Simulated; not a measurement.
When a metal or semiconductor film converts to its nitride, the product takes more or less room than the layer it consumed. Under 1 the scale is porous; far over 2 it tends to buckle or spall.

The reference row is TiN. A film 10 nm thick converts fully, free to grow only along its normal.

Where the numbers come from: volume per atom: r²SCAN, relaxed cell; the element's atomic volume: r²SCAN, the element in its room-temperature structure; ΔH_f: r²SCAN, 0 K, against the elements in the same set-up, no fitted corrections.

Runs started from generated or typed cells of the structure named: GaN; HfN; AlN; β-Si3N4; YN (from a cinnabar cell that relaxed to rock salt); TiN. Whether these are the forms stable at ambient conditions was not checked: Ta3N5 (Cmcm, oS32). No claim is made that these are known or stable phases: Ta2N (P-31m, hP9). Spin–orbit coupling is left out unless named. No other phase of the formula is at hand at the same level beside Ta3N5 (Cmcm, oS32). ΔH_f counts from the lowest computed solid of each element, oxygen or nitrogen as a molecular crystal: Al (Fm-3m), Ga (Cmce), Hf (P6_3/mmc), N (Pa-3), Si (Fd-3m), Ta (Im-3m), Ti (P6/mmm), Y (P6_3/mmc).

| crystal | V (Å³/atom) | atoms per host atom | V of the element (Å³/atom) | ΔH_f (eV/atom) |
|---|---|---|---|---|
| Ta3N5 (Cmcm, oS32) | 12.78 | 2.667 | 18.05 | −1.263 |
| GaN (zinc blende) | 11.37 | 2.000 | 19.21 | −0.638 |
| HfN (rock salt) | 11.59 | 2.000 | 22.35 | −1.871 |
| AlN (wurtzite) | 10.40 | 2.000 | 15.90 | −1.624 |
| β-Si3N4 | 10.40 | 2.333 | 20.17 | −1.273 |
| YN (rock salt) | 14.67 | 2.000 | 33.49 | −1.971 |
| TiN (rock salt), reference | 9.48 | 2.000 | 17.31 | −1.934 |
| Ta2N (P-31m, hP9) | 13.28 | 1.500 | 18.05 | −1.029 |

The figures follow from the printed values by these rules: volume per host atom = V × atoms per host atom; ratio = product volume per host atom/element's volume; thickness = start × ratio.

Q: From the table, find product volume per host atom, Pilling–Bedworth ratio and final thickness for β-Si3N4.

A: 
1. product volume per host atom: 10.40 × 2.333 = 24.263 Å³
2. Pilling–Bedworth ratio: 24.263/20.17 = 1.203
3. final thickness: 10 × 1.203 = 12.0 nm

Q: Put the candidates in order of Pilling–Bedworth ratio, lowest first.

A: The same steps for every row:

```csv
crystal,product volume per host atom (Å³),Pilling–Bedworth ratio,final thickness (nm)
"Ta3N5 (Cmcm, oS32)",34.084,1.888,18.9
GaN (zinc blende),22.740,1.184,11.8
HfN (rock salt),23.180,1.037,10.4
AlN (wurtzite),20.800,1.308,13.1
β-Si3N4,24.263,1.203,12.0
YN (rock salt),29.340,0.876,8.8
"TiN (rock salt), reference",18.960,1.095,11.0
"Ta2N (P-31m, hP9)",19.920,1.104,11.0
```

By Pilling–Bedworth ratio (lowest first): YN (0.876 ± 0.029), HfN (1.037 ± 0.034), TiN (1.095 ± 0.036) ≈ Ta2N (P-31m, hP9) (1.104 ± 0.037), GaN (1.184 ± 0.039) ≈ β-Si3N4 (1.203 ± 0.040), AlN (1.308 ± 0.043), Ta3N5 (Cmcm, oS32) (1.888 ± 0.063). The ± follows from allowances picked for this note (volume per atom 1 %, element's atomic volume 1 %, 3 % for the model), carried to first order and added in quadrature; ≈ joins neighbours closer than their two ± added in quadrature.

Q: How does Pilling–Bedworth ratio go with the element's atomic volume in this set, and what is the usual reason?

A: The usual expectation is that Pilling–Bedworth ratio falls with the element's atomic volume (large electropositive atoms shrink sharply as ions, which leaves room for the anions). These rows show that weakly (rank correlation −0.57 over 8 rows).

Under 1: YN. From 1 to 2: Ta3N5 (Cmcm, oS32), GaN, HfN, AlN, β-Si3N4, TiN, Ta2N (P-31m, hP9). Over 2: none.

Grown layers are often amorphous and less dense than these crystals (thermal SiO2 exceeds the quartz figure). Phases over 50 meV/atom above the lowest one at hand were not drawn (by r²SCAN where it compared them, else by the largest value; a layered or molecular lowest phase counts only with a dispersion term); other phases could lie lower still. Rows are perfect crystals in the structures named, stable or not; films, defects and interfaces will differ. The rows are a sample and no shortlist: familiar crystals first, some related and some not, whatever their agreement with measurement; tables with many equal figures were not kept. Limits of the draw: ΔH_f under −0.1 eV/atom, no layered crystals; for ΔH_f, runs without a dispersion term, no Mn, and elements whose lowest cell is their usual one (save Ti, whose P6/mmm cell came out below the usual hcp one). As a rule kept out of such tables: 4f compounds, open-shell compounds run without a Hubbard term, cells found unstable in the tests at hand, cells close to a higher symmetry, and runs set to a pressure or over 12 % in volume from the crystal's fullest run.
